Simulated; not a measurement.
CaI$_{2}$:
```
CELL_PARAMETERS angstrom
      4.43298     0.00000     0.00000
     -2.21649     3.83907     0.00000
      0.00000     0.00000     6.92264
ATOMIC_POSITIONS crystal
  Ca 0.00000 0.00000 0.00000
  I  0.33333 0.66667 0.25745
  I  0.66667 0.33333 0.74255
```

Relaxed with PBE+D3(BJ).

Task: Give the Bader charges and basin volumes of the independent atoms, plane-wave PAW PBE+D3(BJ).

Result: 

```json
[
 {"atom": "Ca1", "Bader charge (e)": "+1.46", "Bader volume (Å³)": "14.7"},
 {"atom": "I2", "Bader charge (e)": "-0.73", "Bader volume (Å³)": "51.2"}
]
```

Space group P-3m1 (CdI2 type). The first step of the workflow began from a Materials Project structure, measured or hypothetical; the Crystallography Open Database files this formula in space group No. 164, but the cells were not matched. Whether it is the stable phase at ambient conditions was not checked. Symmetry was held in the PBE+D3(BJ) relaxation; its stability against distortions is not shown here. Spin–orbit coupling is left out wherever it is not named.

Potentials: the later of the program's two PAW sets.
